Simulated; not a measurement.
GaSe: structures and their energies

7 relaxations of GaSe ended in 5 distinct structures. Level of theory: PBEsol (plane waves to 420 eV, PAW, scalar-relativistic).

```tsv
#	space group	Pearson	type	E − E(lowest) (eV/atom)	V (Å³/atom)	gap (eV, no SOC)	coordination	runs ending here
1	Pnnm	oP8	–	0.000	25.62	1.26	–	1
2	Fm-3m	cF8	rock salt type	0.07	20.04	0.00	Ga 6 (octahedral), Se 6 (octahedral)	2
3	P3m1	hP4	–	0.09	23.79	0.00	–	1
4	Pnma	oP8	AFLOW prototype AB_oP8_62_c_c (B27, as in FeB)	0.18	23.59	0.00	–	1
5	F-43m	cF8	zinc blende type	0.30	27.95	0.00	Ga 4 (tetrahedral), Se 4 (tetrahedral)	2
```

Coordination numbers (neighbours up to the widest gap in distance over summed covalent radii, below 1.35; n+m marks a second, longer set; metal–metal contacts left out). Pnnm, oP8 is the lowest among the structures calculated here.

GaSe is modelled in the orthorhombic space group Pnnm (No. 58), Pearson symbol oP8. Conventional cell: a = 5.687 Å, b = 9.450 Å, c = 3.814 Å, α = 90.00°, β = 90.00°, γ = 90.00°. Se on 4g is coordinated by 3 Ga at 2.450–2.455 Å (trigonal pyramidal). Ga on 4g sees 3 Se at 2.450–2.455 Å (trigonal pyramidal). (Neighbours: up to the widest gap in distance over summed covalent radii, below 1.35, at either atom; cation-cation and far metal-metal contacts left out.)

Probably no minimum, since a slightly shaken restart fell lower: Pnma, oP8, AFLOW prototype AB_oP8_62_c_c (B27, as in FeB) (by 0.18 eV/atom, to Pnnm); F-43m, cF8, zinc blende type (by 0.21 eV/atom, to P3m1). Each run could gain symmetry but not lose that of its start, so entries can be saddle points. Known forms of GaSe include space group No. 194. That form is not among the structures calculated here. All of these are generated cells (placed on structure types, drawn at random, substituted or restacked) that were not matched to a known phase here. Energies are at zero temperature and pressure, without zero-point motion. The runs use different k-meshes, so differences are rounded accordingly. No spin polarisation in the result.
